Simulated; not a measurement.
Formation energies at 0 K from DFT-r²SCAN with PAW potentials, against the elements in the same set-up, with no fitted corrections:

| phase | ΔH_f (eV/atom) |
|---|---|
| NbPd2, Immm (Nb on 2a, Pd on 4i) | -0.444 |
| Nb2Pd, Fmmm (Nb on 8i, Pd on 4a) | -0.248 |

Task: Is NbPd3, I4/mmm (Nb on 2a, Pd on 4d, Pd on 2b) stable against these phases and the elements? Estimate its formation energy too.

Result: Its ΔH_f is -0.446 eV/atom. The lowest competing mixture is 0.75 NbPd2 + 0.25 Pd (fractions of atoms) at -0.333 eV/atom, so it lies 114 meV/atom below it and is stable within this set. The full set behind this holds at least three quarters of the ordered compounds of these elements in the selection from the Crystallography Open Database that was checked; others could change the result.

Standing as an ambient phase not checked: NbPd3, I4/mmm (Nb on 2a, Pd on 4d, Pd on 2b); NbPd2, Immm (Nb on 2a, Pd on 4i); Nb2Pd, Fmmm (Nb on 8i, Pd on 4a). Perhaps ordered models of mixed-site phases: NbPd2, Immm (Nb on 2a, Pd on 4i); Nb2Pd, Fmmm (Nb on 8i, Pd on 4a). All cells were relaxed under the symmetry of their starts (and spin orders); stability against distortions was not tested throughout. Rows with no word on spin ran without spin polarisation. Spin–orbit coupling is left out wherever it is not named.

Potentials: the later of the program's two PAW sets.

Formation energies count from the lowest solids of the elements computed at the same level, not from gases.
